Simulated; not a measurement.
# Computed properties of AlGa$_{3}$N$_{4}$

AlGa3N4:
```
CELL_PARAMETERS angstrom
      5.14234     0.00000     0.00000
      0.00000     3.16499     0.00000
     -0.00358     0.00000     5.47826
ATOMIC_POSITIONS crystal
  Al 0.00061 0.50000 0.66737
  Ga 0.49910 0.50000 0.33492
  Ga 0.49903 0.00000 0.83154
  Ga 0.99978 0.00000 0.16619
  N  0.11964 0.50000 0.34010
  N  0.11761 0.00000 0.82639
  N  0.62042 0.00000 0.16621
  N  0.63120 0.50000 0.66728
```

Space group Pm (No. 6); conventional cell a = 5.142 Å, b = 3.165 Å, c = 5.478 Å, α = γ = 90.00°, β = 90.04°.

Method: plane-wave PAW PBEsol. The cell and atoms are relaxed at this level. Other levels are named where they apply.

**Cell and energy**

```
Quantity                                                      Result
-----------------------------------------------------  -------------
Volume per atom                                             11.15 Å³
Density                                                   5.44 g/cm³
Formation energy from the elements (no fitted shifts)  -0.80 eV/atom
```

**Electronic structure**

```
Item                                                                                    Value
------------------------------------------------  -------------------------------------------
Band gap                                                                     2.36 eV (direct)
Valence-band maximum                                                                     at Γ
Conduction-band minimum                                                                  at Γ
Electron effective mass                                                   0.21 mₑ (isotropic)
Electron effective mass with spin–orbit coupling                          0.21 mₑ (isotropic)
Hole effective mass                               2.4 along x, 0.21 along y, 2.5 along z (mₑ)
HSE06 gap on the PBEsol cell                                                          3.71 eV
Gap with spin–orbit coupling                                                          2.36 eV
```

**Mechanics**

```
Quantity                                                                                                                                                                                                 Result
-----------------------------------------------------------  --------------------------------------------------------------------------------------------------------------------------------------------------
Bulk modulus (Birch–Murnaghan fit)                                                                                                                                                                    1920 kbar
Pressure derivative B′                                                                                                                                                                                      4.2
Elastic constants (relaxed ions, GPa)                        C11 = 382, C22 = 353, C33 = 351, C12 = 95.4, C13 = 95.5, C23 = 130, C44 = 111, C55 = 94.1, C66 = 94.4, C15 = 0.0, C25 = 0.8, C35 = -1.3, C46 = 0.7
Mechanical stability                                                                                                                                                     stable (all eigenvalues of C positive)
Hill bulk and shear moduli                                                                                                                                                                      192 and 109 GPa
Young's modulus                                                                                                                                                                                         276 GPa
Poisson's ratio                                                                                                                                                                                            0.26
Debye temperature from the elastic constants                                                                                                                                                              665 K
Piezoelectric stress constants (proper, relaxed ions, C/m²)                                                                                  e11 = -0.91, e12 = 0.48, e13 = 0.47, e24 = -0.03, e26 = e35 = 0.32
```

**Dielectric response**

```
Item                                                                                                Value
--------------------------------------------------------  -----------------------------------------------
Electronic dielectric constant ε∞ (DFPT)                                  5.61 (xx), 5.45 (yy), 5.45 (zz)
Static dielectric constant ε0 (ions relaxed, cell fixed)                  10.7 (xx), 9.57 (yy), 9.59 (zz)
Born charges (a third of the trace)                       Al +2.61, Ga +2.62 to +2.64, N -2.68 to -2.58 e
```

**Phonons**

```
Property                                                            Result
--------------------------------------------------  ----------------------
Highest zone-centre frequency (without LO–TO term)                697 cm⁻¹
Zone-centre stability                               no imaginary mode at Γ
```

The workflow started from a Materials Project entry (that database holds measured and hypothetical structures alike); the Crystallography Open Database copy checked does not list it. With Al and Ga taken as one species the cell has the higher symmetry P6_3mc, so it may be an ordered model of a mixed-site phase. Whether it is the stable phase at ambient conditions was not checked. The PBEsol relaxation kept the symmetry of its start. Signs of piezoelectric constants follow the polarity of the cell as given. The references are the lowest solids computed at this level, not always the standard phases (solids in place of the gases). Spin–orbit coupling is left out wherever it is not named.

Potentials: the later of the program's two PAW sets.
